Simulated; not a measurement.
Input file for the program:

Input:
```yaml
crystal:
  lattice:
    - [4.8149264231, -6.7238709902, 0.0]
    - [4.8149264231, 6.7238709902, 0.0]
    - [0.0, 0.0, 3.9460361418]
  atoms:
    - { symbol: La, position: [0.7882558619, 0.7882558619, 0.5] }
    - { symbol: La, position: [0.2117441381, 0.2117441381, 0.5] }
    - { symbol: La, position: [0.6381433288, 0.3618566712, 0.0] }
    - { symbol: La, position: [0.3618566712, 0.6381433288, 0.0] }
    - { symbol: C, position: [0.0, 0.5, 0.5] }
    - { symbol: C, position: [0.5, 0.0, 0.5] }
    - { symbol: N, position: [0.3441913185, 0.3441913185, 0.0] }
    - { symbol: N, position: [0.6558086815, 0.6558086815, 0.0] }
    - { symbol: N, position: [0.1496053533, 0.5045250917, 0.5] }
    - { symbol: N, position: [0.8503946467, 0.4954749083, 0.5] }
    - { symbol: N, position: [0.5045250917, 0.1496053533, 0.5] }
    - { symbol: N, position: [0.4954749083, 0.8503946467, 0.5] }
    - { symbol: Cl, position: [0.122578292, 0.877421708, 0.0] }
    - { symbol: Cl, position: [0.877421708, 0.122578292, 0.0] }
kpoints:
  mp_grid: { grid: [4, 4, 7] }
hamiltonian:
  xc: r2scan
  pseudopotentials: { kind: paw }
scf:
  occupations: { method: gaussian, width: 0.01 }
relax:
  f_tol: 0.01
  max_steps: 60
  cell: { stress_tol: 0.015 }
output: { eigenvalues: true }
```

Output (shortened):

```
Pseudopotential: La, paw, valence charge 11
Pseudopotential: C, paw, valence charge 4
Pseudopotential: N, paw, valence charge 5
Pseudopotential: Cl, paw, valence charge 7
Functional definition: r2SCAN
Crystal: 14 atoms, lattice volume = 255.505 Å³
Basis set: ecut = 500 eV, 6491 PW (Γ), exchange–correlation on 256×256×120 points (64 copies of the dense FFT grid, shifted against one another)
Bands: 62, of which v1, the nominal top of the filled ones, is band 48 counted from 1 (47 counted from 0)
Symmetry: 8 space group operations
Space group: Cmmm (ITA 65), of the structure as read, at distance tolerance 6.3e-5 Å
k-points: 28 of 112
SCF 1 converged in 8 iterations: F = -30060.324380 eV  dr2 = 7.12e-8
relax step   1: F+E_penalty+E_count = -30060.32437992 eV  Δ(F+E_penalty+E_count) = +0.000e0 eV  max|allowed force component| = 1.025e-2 eV/Å  Δτ_max = 0.0000 Å  P = +0.021 GPa  Ω = 255.505 Å³  (8 SCF iters, dr2 threshold 1.00e-7 eV, accepted)
Crystal: 14 atoms, lattice volume = 255.596 Å³
the search or the solves at the SCF's close seem to have found levels that the self-consistency loop had missed (the run counts 1) …
SCF 2 converged in 7 iterations: F = -30060.323419 eV  dr2 = 3.06e-9
relax step   2: F+E_penalty+E_count = -30060.32341932 eV  Δ(F+E_penalty+E_count) = +9.606e-4 eV  max|allowed force component| = 4.894e-2 eV/Å  Δτ_max = 0.0082 Å  P = -0.068 GPa  Ω = 255.596 Å³  energy of the carried Pulay correction = -2.306e-5 eV  (7 SCF …
Crystal: 14 atoms, lattice volume = 255.530 Å³
SCF 3 converged in 10 iterations: F = -30060.324420 eV  dr2 = 1.04e-12
relax step   3: F+E_penalty+E_count = -30060.32442029 eV  Δ(F+E_penalty+E_count) = -4.037e-5 eV  max|allowed force component| = 2.300e-3 eV/Å  Δτ_max = 0.0014 Å  P = +0.002 GPa  Ω = 255.530 Å³  energy of the carried Pulay correction = -6.268e-6 eV  (10 SCF iters, accepted)
Crystal: 14 atoms, lattice volume = 255.530 Å³
SCF 4 converged in 5 iterations: F = -30060.324429 eV  dr2 = 6.34e-13
relax step   4: F+E_penalty+E_count = -30060.32442929 eV  Δ(F+E_penalty+E_count) = -9.008e-6 eV  max|allowed force component| = 2.300e-3 eV/Å  Δτ_max = 0.0000 Å  P = +0.002 GPa  Ω = 255.530 Å³  stress off target by 4.66e-3 GPa  SCF on the basis re-selected at …
SCF converged after 5 iterations
Stability not checked: this state was not tested for a lower state beside it, because too few of the mixer's solves of this state at the end of the SCF gave a …
Free energy (F): -30060.324429 eV
Harris-Foulkes:  -30060.324429 eV  (|F-HF|=3.64e-12)
Internal energy: -30060.324429 eV  (E = F + TS)
E sigma→0 (E₀):  -30060.324429 eV
Fermi energy:    9.096337 eV
--- Per-component energies (eV) ---
  E_band       = -294.449651
  E_kinetic    = 2054.894663
  E_local      = -3802.925338  (includes V_loc(G=0)·N_el)
  E_nonlocal   = 764.965644
  E_hartree    = 1265.546212
  E_xc         = -1189.744801
  E_vxc        = -1551.703274  (∫ρ·V_xc dr)
  E_paw        = -24061.067747  (= ΣΔE_a)
  E_vpaw       = -376.094065  (= ΣTr[D̂ρ^β])
  E_aug_tail   = 0.000190  (compensation charges beyond the density's cutoff)
  E_vtau       = 85.320117  (kinetic-family band-sum trace: ∫τ·v_τ [+ j·A + Jᵃ·Aᵃ] dr)
  E_ewald      = -5091.767554
  E_core_change = -0.225699  (= ΣΔE_core)
  E_smearing   =  0.000000  (= −TS)
  E_closure    = 0.000000  (closes the sum)
  Σ components = -30060.324429   (vs F -30060.324429, Δ=0.00e0)
--- Forces (eV/Å), atoms counted from 1 ---
  atom   1  La    -0.00045631     0.00000000     0.00000000
  atom   2  La     0.00045631     0.00000000     0.00000000
  atom   3  La     0.00000000    -0.00229956     0.00000000
  atom   4  La     0.00000000     0.00229956     0.00000000
  atom   5  C      0.00000000     0.00000000     0.00000000
  atom   6  C      0.00000000     0.00000000     0.00000000
  atom   7  N     -0.00147107     0.00000000     0.00000000
  atom   8  N      0.00147107     0.00000000     0.00000000
  atom   9  N      0.00002543     0.00096200     0.00000000
  atom  10  N     -0.00002543    -0.00096200     0.00000000
  atom  11  N      0.00002543    -0.00096200     0.00000000
  atom  12  N     -0.00002543     0.00096200     0.00000000
  atom  13  Cl     0.00000000    -0.00114328     0.00000000
  atom  14  Cl     0.00000000     0.00114328     0.00000000
  max |Σ_I F_I| component: 6.72e-18 eV/Å
--- Stress (GPa, compression-positive) ---
        0.002583       0.000000       0.000000
        0.000000       0.004657       0.000000
        0.000000       0.000000      -0.002337
  P = ⅓ Tr σ = 0.0016 GPa (0.016 kbar)
--- Band table (eV; the first three rows and the last of 28) ---
  k-point 0: bands = ["-24.3475", "-24.3167", "-24.0388", "-23.9996", "-11.9129", "-11.7670", "-10.0365", "-9.8693", "-9.1464", "-8.3607", "-8.3006", "-8.0092", "-7.7295", "-7.5559", "-7.4275", "-7.4141", "-7.2708", "-7.2691", "-7.2244", "-7.1667", "-7.1599", …
  k-point 1: bands = ["-24.3342", "-24.3062", "-24.0323", "-23.9903", "-11.8883", "-11.7819", "-9.9838", "-9.9277", "-9.0892", "-8.4459", "-8.2752", "-8.2450", "-7.7114", "-7.6077", "-7.5420", "-7.5022", "-7.3348", "-7.2935", "-7.1908", "-7.1853", "-7.1417", …
  k-point 2: bands = ["-24.3038", "-24.2826", "-24.0178", "-23.9693", "-11.8319", "-11.8186", "-10.0636", "-9.8489", "-9.0435", "-8.7483", "-8.5785", "-8.0928", "-7.7616", "-7.7322", "-7.6645", "-7.5458", "-7.4520", "-7.3573", "-7.2366", "-7.2255", "-7.1798", …
  k-point 27: bands = ["-24.2785", "-24.2636", "-24.0062", "-23.9528", "-11.9090", "-11.7245", "-10.0780", "-9.8465", "-9.3182", "-9.0746", "-8.1193", "-7.8809", "-7.7580", "-7.7428", "-7.7308", "-7.5852", "-7.5822", "-7.4729", "-7.3959", "-7.3719", …
--- Relaxed structure (3 steps of the walk, 2 accepted, 1 SCFs on fresh bases) ---
  F+E_penalty+E_count = -30060.32442929 eV   max|allowed force component| = 2.300e-3 eV/Å   (the final SCF, on the basis selected at the relaxed cell)
  cell:  # Å, volume = 255.5301 Å³
    - [4.8156436100927795, -6.723509279427249, 0.0]
    - [4.8156436100927795, 6.723509279427249, 0.0]
    - [0.0, 0.0, 3.9460418419073147]
  atoms:
    - { symbol: La, position: [0.7883989707660278, 0.7883989707660278, 0.5] }
    - { symbol: La, position: [0.21160102923397212, 0.21160102923397212, 0.5] }
    - { symbol: La, position: [0.6380828751390174, 0.3619171248609826, 0.0] }
    - { symbol: La, position: [0.3619171248609826, 0.6380828751390174, 0.0] }
    - { symbol: C, position: [2.775728587185333e-17, 0.5, 0.5] }
    - { symbol: C, position: [0.5, 2.775728587185333e-17, 0.5] }
    - { symbol: N, position: [0.3440510553607081, 0.3440510553607081, 0.0] }
    - { symbol: N, position: [0.6559489446392919, 0.6559489446392919, 0.0] }
    - { symbol: N, position: [0.1495950838878721, 0.5045116804331634, 0.5] }
    - { symbol: N, position: [0.8504049161121279, 0.49548831956683653, 0.5] }
    - { symbol: N, position: [0.5045116804331634, 0.1495950838878721, 0.5] }
    - { symbol: N, position: [0.49548831956683653, 0.8504049161121279, 0.5] }
    - { symbol: Cl, position: [0.12267400916231475, 0.8773259908376851, 0.0] }
    - { symbol: Cl, position: [0.8773259908376851, 0.12267400916231475, 0.0] }
```

Cost: roughly 5 core-minutes on shared cores.

The workflow started from a Materials Project entry (that database holds measured and hypothetical structures alike); the Crystallography Open Database files this formula in space group No. 65, but the cells were not matched. Whether it is the stable phase at ambient conditions was not checked. Symmetry was held in the r²SCAN relaxation; whether a distortion lowers the energy is not shown. Spin–orbit coupling is left out wherever it is not named.

Potentials: the later of the program's two PAW sets.

The program is a plane-wave DFT code.
